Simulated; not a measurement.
**TiSi at several levels of theory**

Method: plane-wave DFT with PAW. The atoms stay where they are, in a cell that isn't relaxed at these levels; pressure is positive in compression.

```
Ti Si
1.0
     3.79895    0.00000    0.00000
     0.00000    1.80670    2.13948
     0.00000   -1.80670    2.13948
Ti Si
1 1
Direct
  0.00000 0.04484 0.04484
  0.50000 0.55666 0.55666
```

* occupation rule: Gaussian smearing, 0.1 eV
* spin treatment: unpolarised

| functional | mesh | cutoff (eV) | gap on mesh (eV) | P (GPa) | largest force (eV/Å) |
| --- | --- | --- | --- | --- | --- |
| r2SCAN | 12×16×16 | 500 | metal | -1.9 | 0.043 |
| LDA | 12×16×16 | 420 | metal | -8.0 | 0.027 |
| PBE | 12×16×16 | 420 | metal | -0.1 | 0.039 |
| PBEsol | 12×16×16 | 420 | metal | -4.5 | 0.036 |
| HSE06 | 6×8×8 | 420 | metal | -2.2 | 0.037 |

Cost: 5 timed runs behind this (inputs of 2 atoms) took 7.3 to 48 s of wall time each (median 10 s), on one thread of Intel Xeon 6975P-C (Granite Rapids) or virtual AMD Turin (Zen 5). The hosts were shared, and the program was a development build.
